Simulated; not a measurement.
PtS in space group P4_2/mmc (No. 131; Pt on 2c, S on 2e) under volume change, r²SCAN (plane waves, PAW), shape and atoms relaxed at each volume.

```
V (Å³/atom)  E − E(relaxed) (meV/atom)  P (GPa)  gap on the k-mesh (eV)
-----------  -------------------------  -------  ----------------------
16.988                            75.2    15.48                    0.99
17.548                            31.7     9.54                    0.94
18.109                             7.5     4.41                    0.87
18.669                             0.0     0.00                    0.79
19.229                             6.8    -3.78                    0.70
19.789                            25.7    -6.99                    0.62
20.349                            55.1    -9.72                    0.53
```

Problem. What does a third-order Birch–Murnaghan fit give for V₀, B₀ and B′?

Solution. V₀ = 18.67 Å³/atom, B₀ = 135 GPa, B′ = 4.1.

Problem. How does the gap respond to pressure near equilibrium?

Solution. dE_g/d ln V ≈ -2.7 eV, so dE_g/dP = −(dE_g/d ln V)/B₀ ≈ 20 meV/GPa (for the gap sampled on this mesh).

The first step of the workflow began from a Materials Project structure, measured or hypothetical; the Crystallography Open Database files this formula in space group No. 131, but the cells were not matched. Its standing as an ambient phase is unchecked. The r²SCAN relaxation kept the symmetry of its start; whether a distortion lowers the energy is not shown. No spin polarisation was allowed. Scalar-relativistic: spin–orbit coupling is off unless named, which matters more the heavier the elements.

Potentials: the later of the program's two PAW sets.
